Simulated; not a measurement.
An input:

Input:
```yaml
crystal:
  lattice:
    - [4.1767255515, 0.0, 0.0]
    - [0.0, 4.1767255515, 0.0]
    - [0.0, 0.0, 4.1767255515]
  atoms:
    - { symbol: Al, position: [0.0, 0.0, 0.0] }
    - { symbol: Pt, position: [0.0, 0.5, 0.5] }
    - { symbol: Pt, position: [0.5, 0.0, 0.5] }
    - { symbol: Pt, position: [0.5, 0.5, 0.0] }
    - { symbol: C, position: [0.5, 0.5, 0.5] }
kpoints:
  mp_grid: { grid: [10, 10, 10] }
basis: { xc_grid: 2 }
hamiltonian:
  xc: pbe
  pseudopotentials: { kind: paw }
scf:
  occupations: { method: gaussian, width: 0.05 }
relax:
  f_tol: 0.01
  max_steps: 60
  cell: { stress_tol: 0.015 }
output: { eigenvalues: true }
```

### Question
How many symmetry operations and irreducible k-points will the run report?

### Answer
48 operations, 56 of 1000 k-points.

### Question
With a cutoff of 420 eV, how many plane waves at Γ?

### Answer
1365.

It took around 50 core-seconds (rough) on shared server cores.

Space group Pm-3m (anti-perovskite). The start of the workflow was typed in or built on a structure type; neither database checked (COD, Materials Project) lists it. Whether it is the stable phase at ambient conditions was not checked. The PBE relaxation kept the symmetry of its start; its stability against distortions is not shown here. The run is not spin-polarised. Its formation energy is positive at this level, so the cell may be metastable or incomplete. Spin–orbit coupling is left out wherever it is not named.

Potentials: the later of the program's two PAW sets.

The program is a plane-wave DFT code.
